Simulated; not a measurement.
The slice is one period of a {100} plane through atoms; its size isn't given.

The numbers are results of PBE (plane waves to 420 eV, PAW, scalar-relativistic), not measurements. Near the nuclei the fields are pseudised (PAW); where an atom keeps semicore shells as valence, they peak there.

```
|@@@@%%##++::                          ::++##%%@@|
|@@%%##**==..                          ..==**##%%|
|####**==::                              ::==**##|
|++++==::..                              ..::==++|
|::::..                                      ..::|
|                                                |
|                                                |
|                                                |
|                                                |
|                                                |
|                                                |
|                                                |
|                                                |
|                                                |
|                                                |
|                                                |
|                                                |
|                                                |
|::::..                                      ..::|
|++++==::..                              ..::==++|
|####**==::                              ::==**##|
|@@%%##**==..                          ..==**##%%|
|@@@@%%##++::                          ::++##%%@@|
|@@@@@@##++::                          ::++##@@@@|
```
Scale: ten equal steps from -1.28 (start of ' ') to 0.98 (end of '@'), in the order ' .:-=+*#%@'. Values: log₁₀ of the valence density in e/Å³. The map has 24 points along u (two characters each, u = 0 at the left) and 24 along v (v = 0 in the bottom row). The scale is logarithmic, as a density can span decades between atoms and voids.

```
|xxxx*    -+###+-    *xxx|
|xxxx-   .-*###*-.   -xxx|
|xxx+.   .=*#%#*=.   .+xx|
|%*-.    -+#%%%#+-    .-*|
|.      :=*%%%%%*=:      |
|      .=*#%@@@%#*=.     |
|     :=*#%@@@@@%#*=:    |
|  ..-=*#%@@@@@@@%#*=-.. |
|---=+*#%@@@@@@@@@%#*+=--|
|++**#%%@@@@@@@@@@@%%#**+|
|####%%@@@@@@@@@@@@@%%###|
|###%%%@@@@@@@@@@@@@%%%##|
|####%%@@@@@@@@@@@@@%%###|
|++**#%%@@@@@@@@@@@%%#**+|
|---=+*#%@@@@@@@@@%#*+=--|
|  ..-=*#%@@@@@@@%#*=-.. |
|     :=*#%@@@@@%#*=:    |
|      .=*#%@@@%#*=.     |
|.      :=*%%%%%*=:      |
|%*-.    -+#%%%#+-    .-*|
|xxx+.   .=*#%#*=.   .+xx|
|xxxx-   .-*###*-.   -xxx|
|xxxx*    -+###+-    *xxx|
|xxxx%.   -+###+-   .%xxx|
```
Scale: ten equal steps from 0.02 (start of ' ') to 0.71 (end of '@'), in the order ' .:-=+*#%@'. Values: electron localisation function (ELF). The map has 24 points along u (one character each, u = 0 at the left) and 24 along v (v = 0 in the bottom row). Points within 0.5 Å of a nucleus are blanked (x), as the pseudised field means little there.

### Question
Which relaxed crystal do these maps come from?
A) Au (fcc, Cu type)
B) Pd (fcc, Cu type)
C) Li (fcc, Cu type)
D) Sr (fcc, Cu type)

### Answer
C, Li (fcc, Cu type). Atoms on the slice: Li at (0.00, 0.00)

All were relaxed with their symmetry unable to fall. Pd is run without spin polarisation. Spin-orbit coupling is left out. This is one of several known forms of Li; the measured ambient cells at hand have space group No. 229.
